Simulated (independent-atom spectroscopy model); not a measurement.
Simulated ion backscattering from a thin film (Rutherford cross sections with L'Ecuyer screening, mean atomic weights, no energy loss or resonances); ideal resolution, and atoms about as light as the ion give no peak. Conditions: 2 MeV ⁴He ions, scattering angle 170°.

**Question.** Which composition gives this spectrum?

```
energy (keV)  relative intensity
        1527                 9.5
        1607                26.7
        1799               100.0
```

In this model the signal per atom, relative to the largest, is 0.190 for the peak at 1527, 0.267 for the peak at 1607, 1.00 for the peak at 1799.

A. SmCoGe₂
B. SmCoGe
C. SmCo₂Ge₂
D. Sm₂CoGe₂

**Answer.** D. Assignments: 1527 Co, 1607 Ge, 1799 Sm. Intensity over signal per atom gives Co 9.5/0.190 ≈ 50, Ge 26.7/0.267 ≈ 100, Sm 100.0/1.00 ≈ 100, in the ratio 1 : 2 : 2.
